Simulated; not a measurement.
A distorted cell of YN (rock salt):

```yaml
crystal:
  lattice:
    - [0.00000, 4.89567, 4.89567]
    - [2.44784, 0.00000, 2.44784]
    - [2.44784, 2.44784, 0.00000]
  atoms:
    - { symbol: N, position: [0.97018, 0.05964, 0.05964] }
    - { symbol: N, position: [0.50000, 0.00000, 0.00000] }
    - { symbol: Y, position: [0.25000, 0.50000, 0.50000] }
    - { symbol: Y, position: [0.75000, 0.50000, 0.50000] }
```

Calculation: r2SCAN (plane waves to 500 eV, PAW, scalar-relativistic). k mesh 9×9×9 (Γ-centred), Fermi-Dirac smearing 0.05 eV. Energies are smeared free energies. Compression counts positive. YN is run without spin polarisation. YN was relaxed with its symmetry unable to fall.

Task: Predict the force on every atom, in eV/Å.

Result: 
```tsv
atom	Fx	Fy	Fz
N1	-2.486	0.454	0.454
N2	1.179	-0.447	-0.447
Y3	-0.062	0.043	0.043
Y4	1.369	-0.050	-0.050
```

Task: Give the stress tensor in GPa and the pressure.

Result: 
```
    8.8     -0.1     -0.1
   -0.1     -0.8     -0.2
   -0.1     -0.2     -0.8
```
The pressure, a third of the trace, is 2.4 GPa.

Task: In it atom 1 sits (0.292, 0.000, 0.000) Å away from its relaxed site. What is its energy relative to the relaxed cell?

Result: 313 meV/cell.

(For displaced atoms, the force is minus the slope of the energy, and its curvature is a force constant, which sets phonon frequencies.)
